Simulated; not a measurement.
TlAg3Te2, one structure, two calculations

Cell: an entry of the Crystallography Open Database (COD), taken as it stands.

Space group Cmmm (No. 65); a = 4.6000, b = 15.4500, c = 4.7600 Å.

| site | Wyckoff | site symmetry | x | y | z |
| --- | --- | --- | --- | --- | --- |
| Tl | 2a | mmm | 0.0000 | 0.0000 | 0.0000 |
| Ag2 | 2c | mmm | 0.5000 | 0.0000 | 0.5000 |
| Ag3 | 4i | m2m | 0.5000 | 0.1850 | 0.0000 |
| Te | 4j | m2m | 0.5000 | 0.3750 | 0.5000 |

One atom of each set is listed; the run and its k-mesh use a cell of 6 atoms with edges of 8.06, 8.06, 4.76 Å.

First run. All values are calculated (DFT, PBE, plane waves and PAW, scalar-relativistic, 420 eV cutoff, Γ-centred 6×6×6 k-points, Fermi–Dirac smearing 0.02 eV), not measured.

```csv
site,V_zz (10²¹ V/m²),η
Tl,19.64,0.51
Ag2,7.79,0.04
Ag3,1.59,0.09
Te,-16.33,0.08
```

Second run. The same atoms and settings, except that the mesh is 8×8×7 and the Fermi–Dirac smearing is 0.05 eV.

Q: Given the first result, estimate the second.

A: 

```json
{"site": "Tl", "V_zz": "21.0", "η": "0.54", "change of V_zz": "+1.34"}
{"site": "Ag2", "V_zz": "8.16", "η": "0.07", "change of V_zz": "+0.37"}
{"site": "Ag3", "V_zz": "1.71", "η": "0.01", "change of V_zz": "+0.12"}
{"site": "Te", "V_zz": "-17.56", "η": "0.03", "change of V_zz": "-1.23"}
```

The largest change of V_zz is on Tl, from 19.64 to 21.0. In per cent, |V_zz| changes by +7 on Tl, +5 on Ag, +8 on Te (all sites that start above 2).

At this cell the principal stresses reach 5 GPa in size with PBE, which can matter for small gradients. Spin–orbit coupling is left out, which by the program's warning shifts gradients at and beside heavy atoms such as Tl by some per cent, and by up to a factor of two.
For the first run: The largest force is 1.5 eV/Å, so the atoms aren't at the calculated equilibrium and relaxing them would move these values.
For the second run: The largest force is 1.4 eV/Å, so the atoms aren't at the calculated equilibrium and relaxing them would move these values.

Run times: of two timed runs behind this (inputs of 6 atoms), the shorter needed 86 s of wall time and the longer 2.2 min, on one thread of Arm Neoverse N1. Launch command: `dft run input.yaml --threads 1 --pin off --max-ram 3072MiB --backend cpu --events-out ev --progress --plain --runs-dir out`. The hosts were shared, so the times are rough. The program was a development build.
